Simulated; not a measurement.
In PBE in a plane-wave PAW code, Y2SO2 in the trigonal phase (P-3m1; Y on 2d, S on 1a, O on 2d) relaxes to a = 3.805 Å, c = 6.620 Å. S has 6 nearest neighbours from 2.89 Å (octahedral); O has 4 nearest neighbours from 2.27 Å (tetrahedral). Against the elements it lies at -3.19 eV/atom, with no fitted shifts.

It is gapped at this level: 3.00 eV (indirect). The valence maximum lies at A and the conduction minimum at K (2 equivalent valleys).

The first step of the workflow began from a Materials Project structure, measured or hypothetical; the Crystallography Open Database copy checked does not list it. Its standing as an ambient phase is unchecked. The PBE relaxation kept the symmetry of its start; whether a distortion lowers the energy is not shown. The run is not spin-polarised. The references are the lowest solids computed at this level, not always the standard phases (solids in place of the gases). Spin–orbit coupling is left out wherever it is not named.

Potentials: the later of the program's two PAW sets.
